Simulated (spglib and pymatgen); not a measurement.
**SiRh in Pnma**

Space group Pnma (No. 62); a = 5.549 Å, b = 3.088 Å, c = 6.388 Å, α = β = γ = 90.00°

| atom | site | symmetry | x | y | z |
|---|---|---|---|---|---|
| Si | 4c | .m. | 0.1839 | 0.2500 | 0.4436 |
| Rh | 4c | .m. | 0.0021 | 0.2500 | 0.7973 |

Task: Expand the sites to the full conventional cell.

Result: 8 atoms, in fractional coordinates:

```csv
atom,x,y,z
Si,0.1839,0.2500,0.4436
Si,0.3161,0.7500,0.9436
Si,0.6839,0.2500,0.0564
Si,0.8161,0.7500,0.5564
Rh,0.0021,0.2500,0.7973
Rh,0.4979,0.7500,0.2973
Rh,0.5021,0.2500,0.7027
Rh,0.9979,0.7500,0.2027
```

Coordinates from mp-818 of the Materials Project (computed, not measured). By spglib and pymatgen, symprec 0.01 Å.
